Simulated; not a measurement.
AcTl₃ (AuCu3-type structure)

The computed numbers are results of r²SCAN, scalar-relativistic (no spin polarisation) in a plane-wave PAW code at 600 eV, 8×8×8 k-mesh, Gaussian smearing of 0.05 eV. The datasets are the program's generated set soft_2.

```xyz
4
Lattice="4.9851 0.0000 0.0000 0.0000 4.9851 0.0000 0.0000 0.0000 4.9851" Properties=species:S:1:pos:R:3 pbc="T T T"
Ac    0.0000    0.0000    0.0000
Tl    0.0000    2.4925    2.4925
Tl    2.4925    2.4925    0.0000
Tl    2.4925    0.0000    2.4925
```

The structure was built from a prototype; whether the compound forms in it isn't claimed.

Question: Which orbitals carry the states at the Fermi level, and how many states are there?

Answer: Within 0.1 eV of it: Tl 6p 51 %, Ac 6d 34 % (shares among the projected shells; no valence p shell of Ac is among them). The Fermi level sits on a steep edge: the density of states is 3.0, 2.5 and 1.6 states/eV per cell at −0.1, 0 and +0.1 eV.

Density of states (tetrahedra, averaged over 0.5 eV; states/eV per cell of 4 atoms; energy in eV from the Fermi level; projections on Löwdin-orthogonalised atomic orbitals, summed over sites):

```
    E  total  Tl 6p  Ac 6d  Tl 6s  Ac 5f  Ac 7s
-6.60   1.05   0.23   0.12   0.60   0.02   0.04
-6.10   2.78   0.42   0.33   1.79   0.07   0.03
-5.60   1.85   0.26   0.25   1.20   0.06   0.01
-5.10   1.35   0.16   0.18   0.91   0.06   0.00
-4.60   0.97   0.06   0.12   0.72   0.05   0.00
-4.10   0.09   0.00   0.00   0.07   0.01   0.00
-3.60   0.00   0.00   0.00   0.00   0.00   0.00
-3.10   0.02   0.01   0.00   0.00   0.00   0.00
-2.60   0.37   0.23   0.07   0.01   0.01   0.03
-2.10   1.56   1.01   0.24   0.08   0.06   0.10
-1.60   1.48   0.94   0.24   0.10   0.06   0.07
-1.10   3.20   2.04   0.81   0.11   0.08   0.03
-0.60   3.40   1.91   1.15   0.10   0.10   0.02
-0.10   2.58   1.31   0.87   0.17   0.12   0.03
 0.40   2.25   1.14   0.59   0.26   0.15   0.04
 0.90   1.41   0.72   0.35   0.17   0.12   0.02
 1.40   2.06   0.97   0.56   0.18   0.24   0.04
 1.90   2.60   1.21   0.66   0.22   0.40   0.03
 2.40   2.31   0.99   0.67   0.21   0.33   0.04
 2.90   2.56   0.98   0.91   0.19   0.35   0.04
```

For elements this heavy, spin–orbit coupling would shift levels and gaps; it isn't included here.

Time and hardware: the r2SCAN single point behind this (4 atoms in its input) took 17 s on 4 threads (processor not recorded). The program was a development build.
